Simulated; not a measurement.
# K2TiBe6: settings compared

Input:

```yaml
crystal:
  lattice:
    - [0.0, 4.051106, 4.051106]
    - [4.051106, 0.0, 4.051106]
    - [4.051106, 4.051106, 0.0]
  atoms:
    - { symbol: Be, position: [0.76, 0.24, 0.24] }
    - { symbol: Be, position: [0.24, 0.76, 0.24] }
    - { symbol: Be, position: [0.24, 0.76, 0.76] }
    - { symbol: Be, position: [0.76, 0.24, 0.76] }
    - { symbol: Be, position: [0.24, 0.24, 0.76] }
    - { symbol: Be, position: [0.76, 0.76, 0.24] }
    - { symbol: K, position: [0.25, 0.25, 0.25] }
    - { symbol: K, position: [0.75, 0.75, 0.75] }
    - { symbol: Ti, position: [0.0, 0.0, 0.0] }
  symmetry: { tolerance: 0.0003 }
kpoints:
  mp_grid: { grid: [4, 4, 4], shift: [0, 0, 0] }
magnetization:
  spin_polarized: false
scf:
  occupations: { method: fermi_dirac }
hamiltonian:
  pseudopotentials: { kind: paw }
  xc: r2scan
  hubbard:
    projectors: all-electron-ortho-atomic
    sites: [{ species: Ti, l: d, u_eff: 4.42 }]
basis:
  ecutwfc: 500
output:
  forces: true
  stress: true
  eigenvalues: true
  write_density: true
  write_potential: true
  elf: true
  volumetric_format: npy
```

Run with:

```bash
dft run input.yaml --threads 1 --pin off --max-ram 2560MiB --backend cpu --events-out ev --progress --plain --runs-dir out
```

Origin of the cell: a known structure type with other elements, at an estimated volume, so it need not be a known compound.

The smearing width isn't typed, so it takes its default of 0.1 eV.

Output of this run (shortened):

```
Be: projections on atomic orbitals take those of the free atom [He] 2s2, of charge +0.00 (hamiltonian.pseudopotentials.projection_atoms); the dataset's partial waves leave at most 1.1e-9 of a […]
K: projections on atomic orbitals take those of the free atom [Ne] 3s2 3p6 4s1, of charge +0.00 (hamiltonian.pseudopotentials.projection_atoms); the dataset's partial waves leave at most 2.3e […]
Ti: projections on atomic orbitals take those of the free atom [Ne] 3s2 3p6 3d2 4s2, of charge +0.00 (hamiltonian.pseudopotentials.projection_atoms); the dataset's partial waves leave at most […]
Pseudopotentials: kind: paw
Pseudopotential: Be, paw, valence charge 2, recommended cutoff 500 eV (meta_gga), Be.paw
Pseudopotential: K, paw, valence charge 9, recommended cutoff 500 eV (meta_gga), K.paw
Pseudopotential: Ti, paw, valence charge 12, recommended cutoff 500 eV (meta_gga), Ti.paw
Functional definition: r2SCAN
  exchange = r2scan_x(k0 = k0, k1 = k1, a1 = a1)
  correlation = r2scan_c
Crystal: 9 atoms, lattice volume = 132.969 Å³
[… 14 lines left out …]
Initial density: superposition of atomic densities (chi_scale 0.1, normalization cell, long waves kept (reshape's long-wave potential 0.00 eV rms))
Functional: x = r2scan, c = r2scan; τ floored in thin density (d = 2e-4 eV/Å³)
SCF iter   1: F=—  HF=-6126.225787 eV  Δρ=6.25e-2  dr2=2.12e1  dr2_τ=5.09e-1  defer=1
SCF iter   2: F=—  HF=-6125.771728 eV  Δρ=3.37e-2  dr2=3.29e0  dr2_τ=1.84e-1  defer=8
SCF iter   3: F=—  HF=-6125.584852 eV  Δρ=2.37e-2  dr2=2.80e0  dr2_τ=6.67e-2  defer=8
SCF iter   4: F=—  HF=-6125.447725 eV  Δρ=1.54e-2  dr2=4.14e-1  dr2_τ=1.13e-2  defer=6
SCF iter   5: F=—  HF=-6125.824133 eV  Δρ=6.97e-3  dr2=2.70e-2  dr2_τ=1.90e-3  defer=6
SCF iter   6: F=—  HF=-6125.916399 eV  Δρ=4.27e-3  dr2=4.62e-2  dr2_τ=1.32e-3  defer=5
SCF iter   7: F=—  HF=-6125.913609 eV  Δρ=6.97e-4  dr2=1.30e-3  dr2_τ=8.21e-6  defer=3
SCF iter   8: F=—  HF=-6125.913628 eV  Δρ=1.14e-4  dr2=4.17e-5  dr2_τ=1.06e-6  defer=3
SCF iter   9: F=—  HF=-6125.913679 eV  Δρ=6.23e-5  dr2=8.57e-6  dr2_τ=2.42e-7  defer=4
SCF iter  10: F=—  HF=-6125.913684 eV  Δρ=2.22e-5  dr2=1.25e-6  dr2_τ=3.62e-8  defer=4
SCF iter  11: F=-6125.913684 eV  HF=-6125.913684 eV  Δρ=5.30e-6  dr2=6.54e-8  dr2_τ=2.75e-10
SCF 1 converged in 11 iterations: F = -6125.913684 eV  dr2 = 6.54e-8
SCF converged after 11 iterations
Free energy (F): -6125.913684 eV
Harris-Foulkes:  -6125.913684 eV  (|F-HF|=1.70e-8)
Internal energy: -6125.849169 eV  (E = F + TS)
E sigma→0 (E₀):  -6125.881427 eV
Entropy (-TS):   -0.064515 eV (-7.168 meV/atom)
Fermi energy:    6.510179 eV
--- Per-component energies (eV) ---
  E_band       = -358.772464
  E_kinetic    = 911.515799
  E_local      = -2590.761186  (includes V_loc(G=0)·N_el)
  E_nonlocal   = 75.229937
  E_hartree    = 1047.665829
  E_xc         = -470.476670
  E_vxc        = -633.472511  (∫ρ·V_xc dr)
  E_hubbard    = 3.840630  (on-site DFT+U / exact-exchange correction)
  E_vhub       = -2.527596  (the Hubbard potential's part of the band-sum identity)
  E_paw        = -3005.888600  (= ΣΔE_a)
  E_vpaw       = -249.921291  (= ΣTr[D̂ρ^β])
  E_aug_tail   = 0.000094  (compensation charges beyond the density's cutoff)
  E_vtau       = 35.842077  (kinetic-family band-sum trace: ∫τ·v_τ [+ j·A + Jᵃ·Aᵃ] dr)
  E_ewald      = -2096.257012
  E_core_change = -0.717990  (= ΣΔE_core)
  E_smearing   = -0.064515  (= −TS)
  Σ components = -6125.913684   (vs F -6125.913684, Δ=0.00e0)
[… 6 lines left out …]
  atom   6  Be     0.000000     0.000000    -2.894038
  atom   7  K     -0.000000    -0.000000    -0.000000
  atom   8  K     -0.000000     0.000000     0.000000
  atom   9  Ti    -0.000000    -0.000000     0.000000
  max |Σ_I F_I| component: 3.80e-16 eV/Å
--- Stress (GPa, compression-positive) ---
       28.063625      -0.000000       0.000000
        0.000000      28.063625      -0.000000
       -0.000000      -0.000000      28.063625
  P = ⅓ Tr σ = 28.0636 GPa (280.636 kbar)
Occupation matrices written to <dir>
```

The same input was run again with these changes:

1. `total_charge` default → 1
2. `magnetization` { spin_polarized: false } → { spin_polarized: true } (starts: ferro); `scf.eigensolver.kind` default → davidson; `basis.precision` default → f64; typed moments: Be1 2, Be2 1, Be3 3, Be4 1, Be5 2, Be6 1, K7 3, K8 3, Ti9 1
3. `scf.eigensolver.kind` default → davidson
4. `scf.occupations` { method: fermi_dirac } → { method: fixed }; `scf.max_iter` default → 60

```csv
run,end,SCF iterations,P (GPa),max force component (eV/Å),moment (μB),ΔE(σ→0) (meV/atom)
base,converged,11,28.06,2.894,–,0
1,converged,14,–,2.860,–,–
2,cut by time,28,–,–,–,–
3,converged,11,28.06,2.894,–,0.00
4,converged,9,27.97,2.811,–,25.75
```

Energies are compared only where functional, datasets, charge and starting cell are the same.

Not properties of the system: run 4 (fixed occupations whatever the gap).

Caveats of the base run: no moments, though an odd count or open d shells may carry them; the given cell is far from equilibrium, with atoms too close or a volume far off; the k mesh is coarse if the cell is a metal.

Run 1: charged cell with a uniform background, whose pressure depends on convention.

Time of the base run: 6.2 s on 1 thread of Intel(R) Xeon(R) 6975P-C (Granite Rapids) (shared host), peak memory 0.92 GiB, from the program's own first density.
